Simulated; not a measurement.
# Si2SnB3: balancing the decomposition

These are results of DFT PBE, scalar-relativistic, plane waves, PAW, not measurements. Settings: cutoff 420 eV, Γ-centred meshes spaced at most about 0.3 Å⁻¹, and about 0.25 Å⁻¹ or finer for metals (2π included), Gaussian smearing. No spin polarisation.

The zero of energy is the elements' standard structures at the same level; no fitted shifts are applied. The references include grey tin.

These are static total energies at zero pressure.

A trial structure of Si2SnB3 (reached from: a relaxed cell, shaken at random and relaxed again; relaxed: space group C222 (No. 21), a = 6.707 Å, b = 8.121 Å, c = 2.957 Å) has a formation energy of 0.432 eV/atom. It holds B–B chains (shortest 1.72 Å). At its composition the lowest mixture among the elements and 2 reference phases computed alike (others may be missing) consists of these:

```
      phase             source  ΔE_f (eV/atom)
 Si (solid)            element          -0.001
 Sn (solid)            element           0.000
SiB3 (Imma)  Materials Project          -0.040
```

The lowest database cell of Si (-0.001) lies slightly below the reference, hence the non-zero entry.

Task: Write the balanced decomposition and find its energy per atom, per formula unit and per mole of formula units.

Result: Balancing Si, Sn and B gives Si2SnB3 → Si + Sn + SiB3. The left side holds 6 atoms, and the products take 1/6 (Si), 1/6 (Sn) and 4/6 (SiB3) of them. The mixture therefore lies at 1/6 × (-0.001) + 1/6 × (0.000) + 4/6 × (-0.040) = -0.027 eV/atom. The reaction energy is -0.027 − (0.432) = -0.459 eV/atom. Times 6 atoms that is -2.754 eV per Si2SnB3, and times 96.485 it is -266 kJ per mole of Si2SnB3. Decomposition is downhill, so the trial structure is unstable against this mixture.
